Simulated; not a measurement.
The relaxed structure here is a generated cell of TiB2: the first start was made by placing the elements on the sites of a structure type, and the end was not matched to a known phase here, so it may be hypothetical. Known forms of TiB2 include space group No. 191.

The end point of a relaxation of TiB$_{2}$. Space group Fd-3m (No. 227), cubic Laves (MgCu2 type). Level of theory: r2SCAN (plane waves to 500 eV, PAW, scalar-relativistic).

Space group Fd-3m, origin choice 1 (No. 227); a = b = c = 5.849 Å, α = β = γ = 90.00°

| atom | site | symmetry | x | y | z |
|---|---|---|---|---|---|
| B | 16d | .-3m | 0.6250 | 0.6250 | 0.6250 |
| Ti | 8a | -43m | 0.0000 | 0.0000 | 0.0000 |
(The calculation used a cell of 6 atoms; values per cell refer to that cell.)

```json
{
 "volume_per_atom": "8.34 Å³",
 "band_gap": "zero (metallic)",
 "Density of states at the Fermi level": "about 0.28 states/eV/atom (0.05 eV Fermi–Dirac broadening, 14×14×14 k-mesh)",
 "shortest_distances": "B–B 2.07 Å; B–Ti 2.42 Å; Ti–Ti 2.53 Å",
 "k-mesh": "14×14×14"
}
```

Band energies at high-symmetry points (eV from the Fermi level; labels of this space group; no spin-orbit coupling), from −5 eV up to 3.3 eV:

```json
[
 {"point": "Γ", "energies": "-4.19 -4.19 -4.19 3.15 3.15 3.15"},
 {"point": "X", "energies": "-1.42 -1.42 -0.34 -0.34 0.32 0.32 0.54 0.54"},
 {"point": "U", "energies": "-3.79 -2.91 -2.32 -1.47 -0.19 0.42 0.84 1.34 2.31"},
 {"point": "K", "energies": "-3.79 -2.91 -2.32 -1.47 -0.19 0.42 0.84 1.34 2.31"},
 {"point": "L", "energies": "-4.44 -4.44 -1.65 -1.65 -0.68 2.08 2.08 3.09"},
 {"point": "W", "energies": "-3.74 -3.74 -3.46 -3.46 -0.78 -0.78 0.57 0.57 1.99 1.99"}
]
```

No spin polarisation in the result.

The run could not lose the symmetry of its start, so the end can be a saddle point.

All atoms sit on sites fixed by symmetry, so only the cell could relax.
